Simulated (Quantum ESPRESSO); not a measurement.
## Si4PGe2Al (input and log of a self-consistent run)

Computed values, not a measurement. The program is pw.x of Quantum ESPRESSO 7.5 (plane-wave density functional theory). The cell is made up: 8 atoms on a zincblende/diamond lattice, with randomly drawn elements, strain and displacements, not relaxed. PseudoDojo standard norm-conserving files (v0.5 for PBE, v0.4.1 for LDA and PBEsol) set the functional; there is no spin polarisation, spin-orbit coupling or dispersion term, and the masses in the input are unused placeholders.

Input:

```
&control calculation='scf', pseudo_dir='./dojo.nc.sr.pbe.v0_5.standard.upf', outdir='./o', disk_io='medium', tprnfor=.true., tstress=.true. /
&system ibrav=0, nat=8, ntyp=4, nbnd=36, ecutwfc=77.98206166, nosym=.true., tot_charge=0,
 occupations='smearing', smearing='fd', degauss=0.0073498644
/
&electrons conv_thr=7.350e-09, electron_maxstep=60, /
ATOMIC_SPECIES
Al 1.0 Al.upf
Ge 1.0 Ge.upf
P 1.0 P.upf
Si 1.0 Si.upf
CELL_PARAMETERS angstrom
5.596 -0.0146 -0.009
-0.0146 5.5419 -0.0956
-0.009 -0.0956 5.4883
ATOMIC_POSITIONS angstrom
Si 0.043 0.0146 0.1014
P 0.025 2.6362 2.6945
Si 2.8019 -0.1072 2.7197
Si 2.8015 2.7592 -0.0277
Ge 1.3253 1.3444 1.306
Ge 1.4481 4.0846 4.0251
Si 4.2026 1.3283 4.0752
Al 4.2049 4.1296 1.3012
K_POINTS automatic
6 6 6 1 1 1
```

The log is shortened where brackets say so; the opening notice, blank lines, dates and the lines on written files are dropped, and the path of the files is cut. It prints rydbergs, bohrs and kilobars, and counts compression as positive stress.

```
     Program PWSCF v.7.5
     Parallel version (MPI & OpenMP), running on       1 processor cores
     Number of MPI processes:                 1
     Threads/MPI process:                     1
     [start-up lines left out]
     bravais-lattice index     =            0
     lattice parameter (alat)  =      10.5750  a.u.
     unit-cell volume          =    1148.2491 (a.u.)^3
     number of atoms/cell      =            8
     number of atomic types    =            4
     number of electrons       =        52.00
     number of Kohn-Sham states=           36
     kinetic-energy cutoff     =      77.9821  Ry
     charge density cutoff     =     311.9282  Ry
     scf convergence threshold =      7.3E-09
     mixing beta               =       0.7000
     number of iterations used =            8  plain     mixing
     Exchange-correlation= PBE
                           (   1   4   3   4   0   0   0)
     [axes and pseudopotential details left out]
   Cartesian axes
     site n.     atom                  positions (alat units)
         1        Si     tau(   1) = (   0.0076840   0.0026090   0.0181200  )
         2        P      tau(   2) = (   0.0044675   0.4710843   0.4815024  )
         3        Si     tau(   3) = (   0.5006946  -0.0191565   0.4860056  )
         4        Si     tau(   4) = (   0.5006231   0.4930642  -0.0049499  )
         5        Ge     tau(   5) = (   0.2368288   0.2402419   0.2333799  )
         6        Ge     tau(   6) = (   0.2587729   0.7299108   0.7192783  )
         7        Si     tau(   7) = (   0.7509972   0.2373649   0.7282310  )
         8        Al     tau(   8) = (   0.7514082   0.7379522   0.2325221  )
     number of k points=   108  Fermi-Dirac smearing, width (Ry)=  0.0073
     Number of k-points >= 100: set verbosity='high' to print them.
     Dense  grid:   106847 G-vectors     FFT dimensions: (  60,  60,  60)
     Estimated max dynamical RAM per process >     141.04 MB
     Initial potential from superposition of free atoms
     starting charge      51.9933, renormalised to      52.0000
     Starting wfcs are   42 randomized atomic wfcs
     total cpu time spent up to now is       30.0 secs
     per-process dynamical memory:    94.7 Mb
     Self-consistent Calculation
     iteration #  1     ecut=    77.98 Ry     beta= 0.70
     Davidson diagonalization with overlap
     ethr =  1.00E-02,  avg # of iterations =  4.2
     Threshold (ethr) on eigenvalues was too large:
     Diagonalizing with lowered threshold
     Davidson diagonalization with overlap
     ethr =  4.39E-04,  avg # of iterations =  5.1
     total cpu time spent up to now is      198.9 secs
     total energy              =    -409.53380025 Ry
     estimated scf accuracy    <       0.24677617 Ry
     iteration #  2     ecut=    77.98 Ry     beta= 0.70
     Davidson diagonalization with overlap
     ethr =  4.75E-04,  avg # of iterations =  2.7
     total cpu time spent up to now is      268.3 secs
     total energy              =    -409.54811853 Ry
     estimated scf accuracy    <       0.06709707 Ry
     iteration #  3     ecut=    77.98 Ry     beta= 0.70
     Davidson diagonalization with overlap
     ethr =  1.29E-04,  avg # of iterations =  4.7
     total cpu time spent up to now is      349.9 secs
     total energy              =    -409.56626737 Ry
     estimated scf accuracy    <       0.02318951 Ry
     iteration #  4     ecut=    77.98 Ry     beta= 0.70
     Davidson diagonalization with overlap
     ethr =  4.46E-05,  avg # of iterations =  4.4
     total cpu time spent up to now is      431.9 secs
     total energy              =    -409.57072618 Ry
     estimated scf accuracy    <       0.00119130 Ry
     iteration #  5     ecut=    77.98 Ry     beta= 0.70
     Davidson diagonalization with overlap
     c_bands:  1 eigenvalues not converged
     c_bands:  1 eigenvalues not converged
     ethr =  2.29E-06,  avg # of iterations =  9.8
     total cpu time spent up to now is      548.3 secs
     total energy              =    -409.57103935 Ry
     estimated scf accuracy    <       0.00011171 Ry
     iteration #  6     ecut=    77.98 Ry     beta= 0.70
     Davidson diagonalization with overlap
     ethr =  2.15E-07,  avg # of iterations =  2.2
     total cpu time spent up to now is      622.1 secs
     total energy              =    -409.57106884 Ry
     estimated scf accuracy    <       0.00001056 Ry
     iteration #  7     ecut=    77.98 Ry     beta= 0.70
     Davidson diagonalization with overlap
     ethr =  2.03E-08,  avg # of iterations =  2.2
     total cpu time spent up to now is      693.8 secs
     total energy              =    -409.57107107 Ry
     estimated scf accuracy    <       0.00000069 Ry
     iteration #  8     ecut=    77.98 Ry     beta= 0.70
     Davidson diagonalization with overlap
     ethr =  1.32E-09,  avg # of iterations =  3.5
     total cpu time spent up to now is      771.6 secs
     total energy              =    -409.57107136 Ry
     estimated scf accuracy    <       0.00000015 Ry
     iteration #  9     ecut=    77.98 Ry     beta= 0.70
     Davidson diagonalization with overlap
     ethr =  2.86E-10,  avg # of iterations =  2.0
     total cpu time spent up to now is      840.4 secs
     total energy              =    -409.57107140 Ry
     estimated scf accuracy    <          7.9E-09 Ry
     iteration # 10     ecut=    77.98 Ry     beta= 0.70
     Davidson diagonalization with overlap
     ethr =  1.53E-11,  avg # of iterations =  3.3
     total cpu time spent up to now is      920.4 secs
     End of self-consistent calculation
     [lines on levels left out]
!    total energy              =    -409.57107140 Ry
     estimated scf accuracy    <          1.1E-09 Ry
     smearing contrib. (-TS)   =      -0.00105070 Ry
     internal energy E=F+TS    =    -409.57002070 Ry
     The total energy is F=E-TS. E is the sum of the following terms:
     one-electron contribution =    -239.74691365 Ry
     hartree contribution      =     147.43056196 Ry
     xc contribution           =    -105.85644711 Ry
     ewald contribution        =    -211.39722191 Ry
     convergence has been achieved in  10 iterations
     Forces acting on atoms (cartesian axes, Ry/au):
     atom    1 type  4   force =    -0.06495823   -0.03401568   -0.09030534
     atom    2 type  3   force =    -0.03930750    0.03476800    0.01927129
     atom    3 type  4   force =    -0.00102887    0.04776274    0.00300807
     atom    4 type  4   force =    -0.00122636   -0.00669060   -0.01967947
     atom    5 type  2   force =     0.09197492    0.01584731    0.03571835
     atom    6 type  2   force =    -0.01192499   -0.00461252    0.02827367
     atom    7 type  4   force =     0.00401004   -0.03087541    0.01711869
     atom    8 type  1   force =     0.02246098   -0.02218385    0.00659473
     Total force =     0.180648     Total SCF correction =     0.000204
     Computing stress (Cartesian axis) and pressure
          total   stress  (Ry/bohr**3)                   (kbar)     P=       22.20
   0.00010687   0.00015089  -0.00003390           15.72       22.20       -4.99
   0.00015089   0.00016848   0.00030140           22.20       24.78       44.34
  -0.00003390   0.00030140   0.00017729           -4.99       44.34       26.08
     init_run     :     26.72s CPU     29.82s WALL (       1 calls)
     electrons    :    835.05s CPU    890.45s WALL (       1 calls)
     forces       :     13.30s CPU     13.49s WALL (       1 calls)
     stress       :     50.52s CPU     50.76s WALL (       1 calls)
     [timing details left out]
     PWSCF        :  15m26.12s CPU  16m27.27s WALL
     JOB DONE.
```

In other units: free energy -5572.498 eV for the cell, pressure 2.22 GPa, largest force component 2.365 eV/Å. A rerun of this cell at 1347 eV and a 8 x 8 x 8 mesh moved values by no more than 0.002 eV in energy, 0.02 GPa in stress and 0.002 eV/Å in force.